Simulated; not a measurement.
Theory: DFT PBE, scalar-relativistic, plane waves, PAW. Settings: cutoff 420 eV, Γ-centred meshes no coarser than 0.19 Å⁻¹ for metals and 0.3 Å⁻¹ for insulators (2π included), Gaussian smearing.

These are static lattice energies at zero pressure. Larger cells and other orderings weren't all tried, so the list isn't exhaustive. The k mesh leaves about 4 meV/atom of noise in metals. Spin–orbit coupling is left out. None of the runs of these structures that had spin kept a moment.

Which is lower for TaV₂, the cubic Laves (C15) or the MoSi2 (C11b) structure, and by how much?

The cubic Laves (C15) structure, by 129 meV/atom. It takes 15.1 Å³/atom against 15.1.

Time and hardware: 5 of the runs behind this (PBE cell relaxation) took 8.2 s to 6.6 min of wall time each (median 2.1 min), on 1 to 4 threads of various Arm Neoverse and Intel Xeon processors (where recorded). Some shared hosts; development build.
